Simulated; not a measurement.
YIn:
```xyz
2
Lattice="3.7679 0.0000 0.0000 0.0000 3.7679 0.0000 0.0000 0.0000 3.7679" Properties=species:S:1:pos:R:3 pbc="T T T"
Y      1.8839     1.8839     1.8839
In     0.0000     0.0000     0.0000
```

Relaxed with PBE. Special points in fractions of this cell's reciprocal vectors: Γ (0.000, 0.000, 0.000); X (0.000, 0.500, 0.000); M (0.500, 0.500, 0.000); R (0.500, 0.500, 0.500).

Q: List the band energies nearest the Fermi level at these points for PBE in a plane-wave PAW code.

A: In eV from the Fermi level; about four levels below and three above (degenerate sets whole), none deeper than 8.9 eV; points with the same levels are listed once.

```tsv
k	below	above
Γ	-7.98 -0.31 -0.31	2.97 2.97 2.97
X	-5.68 -4.06	0.13 0.65 0.65
M	-5.18 -1.46 -1.46 -0.39	2.14 2.14 4.61
R	-2.53 -2.45 -2.45 -2.45	3.69 3.69 3.69
```

Space group Pm-3m (CsCl type). The workflow started from a Materials Project entry (that database holds measured and hypothetical structures alike); the Crystallography Open Database files this formula in space group No. 221, but the cells were not matched. Its standing as an ambient phase is unchecked. The PBE relaxation kept the symmetry of its start; its stability against distortions is not shown here. The run is not spin-polarised. Scalar-relativistic: spin–orbit coupling is off unless named, which matters more the heavier the elements.

Potentials: the later of the program's two PAW sets.
